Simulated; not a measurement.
The start is a generated trial cell of FeS2 in the pyrite structure type. The structure is fully relaxed (lattice and positions, P = 0) with PBE (plane waves to 420 eV, PAW, scalar-relativistic). The first steps use a coarse 4×4×4 k-mesh.

Starting cell:
```
FeS2
1.0
    5.41700     0.00000     0.00000
    0.00000     5.41700     0.00000
    0.00000     0.00000     5.41700
Fe S
4 8
Direct
  0.00000   0.00000   0.00000
  0.50000   0.50000   0.00000
  0.00000   0.50000   0.50000
  0.50000   0.00000   0.50000
  0.38510   0.38510   0.38510
  0.88510   0.11490   0.61490
  0.61490   0.88510   0.11490
  0.11490   0.61490   0.88510
  0.61490   0.61490   0.61490
  0.11490   0.88510   0.38510
  0.38510   0.11490   0.88510
  0.88510   0.38510   0.11490
```
Spin-polarised start, with parallel moments on Fe.

- Outcome = The space group stays Pa-3 (No. 205) (the run could not lower it); the end is AFLOW prototype AB2_cP12_205_a_c (C2, as in FeS2), with 12 atoms in the primitive cell
- Energy released = under 0.01 eV/atom
- Volume change = -0.7 %, from 13.25 to 13.15 Å³/atom
- Shortest distances (start → end) = The closest pairs of elements (up to four, under 3.6 Å), start → end: S–S 2.16 → 2.20 Å; Fe–S 2.26 → 2.25 Å
- Band gap at the end = 0.39 eV, indirect (valence top at k = (0, 0, 0.4), conduction bottom at Γ) (no spin-orbit coupling)
- Optimiser moves = 3

Final structure:

Space group Pa-3 (No. 205); a = 5.4036 Å, b = 5.4036 Å, c = 5.4036 Å, α = 90.00°, β = 90.00°, γ = 90.00°

```
atom  site  symmetry       x       y       z
----  ----  --------  ------  ------  ------
Fe      4a      .-3.  0.0000  0.0000  0.0000
S       8c       .3.  0.3826  0.3826  0.3826
```

Final values are on a 5×5×5 k-mesh of the relaxed cell. The relaxed cell holds bonded S–S pairs (2.20 Å). No spin polarisation in the result: the starting moments vanished. A magnetic state may lie lower.

The run could not lose the symmetry of its start.
